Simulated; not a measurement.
The relaxed structure here is a generated cell of ReS2: the first start was made by placing the elements on the sites of a structure type, and the end was not matched to a known phase here, so it may be hypothetical.

A relaxed structure of ReS$_{2}$. Method: r2SCAN (plane waves to 500 eV, PAW, scalar-relativistic).

```xyz
6
Lattice="0.0000 3.2855 5.6400 2.9637 0.0000 5.6400 2.9637 3.2855 0.0000" Properties=species:S:1:pos:R:3 pbc="T T T"
Re     2.9637     3.2855     1.7796
Re     2.9637     3.2855     9.5004
S      4.5208     3.2855     5.6400
S      1.4066     3.2855     5.6400
S      1.4819     1.6428     2.8200
S      4.4456     4.9283     8.4600
```

Question: Determine the symmetry and give the standard cell with its independent sites.

Answer: Space group Fmmm (No. 69); a = 5.9274 Å, b = 6.5711 Å, c = 11.2800 Å, α = β = γ = 90.00°

```tsv
atom	site	symmetry	x	y	z
Re	8i	mm2	0.0000	0.0000	0.1578
S	8g	2mm	0.2373	0.0000	0.0000
S	8f	222	0.2500	0.2500	0.2500
```

Question: Give the shortest distances between elements (the closest pairs, up to four, under 3.6 Å).

Answer: Re–S 2.27 Å; S–S 2.81 Å; Re–Re 3.56 Å.

- Volume per atom: 18.31 Å³
- Band gap: zero (metallic)
- Density of states at the Fermi level: about 0.45 states/eV/atom (0.05 eV Fermi–Dirac broadening, 9×9×9 k-mesh)

No spin polarisation in the result.

The run could not lose the symmetry of its start, so the end can be a saddle point.
